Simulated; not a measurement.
CrCuO2 in space group R-3m (No. 166; Cu on 3a, Cr on 3b, O on 6c) at seven volumes, the unnamed program at the r²SCAN level (PAW), shape and atoms relaxed at each. One row is withheld.

| V (Å³/atom) | P (GPa) |
|---|---|
| 9.933 | 19.08 |
| 10.260 | 11.77 |
| 10.588 | 5.45 |
| 10.915 | 0.00 |
| 11.243 | -4.70 |
| 11.570 | -8.75 |
| 11.897 | ? |

Question: Fit the shown pressures and predict the withheld one.

Answer: P = (3/2)B₀(x^(7/2) − x^(5/2))[1 + (3/4)(B′ − 4)(x − 1)] with x = (V₀/V)^(2/3). Least squares on the six rows gives V₀ = 10.916 Å³/atom, B₀ = 168 GPa, B′ = 3.89. At V = 11.897, x = 0.9442 and P = -12.23 GPa. The run itself gave -12.24 GPa.

The cell was relaxed with r²SCAN under the symmetry of its start. Magnetic state: ferromagnetic, chosen from 4 collinear starts compared on coarse meshes (ties went to the first, and starts can fall back to one state), not a proven ground state. Other orbital occupations within this spin state were not tried. No Hubbard U is applied.

Potentials: the later of the program's two PAW sets.
